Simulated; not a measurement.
A: CdSiP2 (chalcopyrite), a = 5.724 Å, b = 5.724 Å, c = 10.582 Å, α = 90.00°, β = 90.00°, γ = 90.00°
B: La2O3 (A-La2O3 type, space group P-3m1), a = 3.940 Å, b = 3.940 Å, c = 6.188 Å, α = 90.00°, β = 90.00°, γ = 120.00°
C: Zr (hcp, Mg type), a = b = 3.231 Å, c = 5.173 Å, α = β = 90.00°, γ = 120.00°

Scan: energy against volume (even scaling of the relaxed cell, symmetry kept). All come from one method, each on a k mesh of its own. All were relaxed with their symmetry unable to fall. La2O3 is run without spin polarisation. Relaxed CdSiP2 has the space group of a phase filed in the COD or a table of measured cells, and wasn't matched to it further. Zr is run without spin polarisation.

**Question.** Rank these by bulk modulus at fixed cell shape (fitted) (highest first), as PBE (plane waves to 420 eV, PAW, scalar-relativistic) gives it.

**Answer.** B (118 GPa), C (93.8 GPa), A (74.6 GPa)

(A scan under strain: stresses follow from slopes of the energy per volume, elastic moduli from its curvatures.)
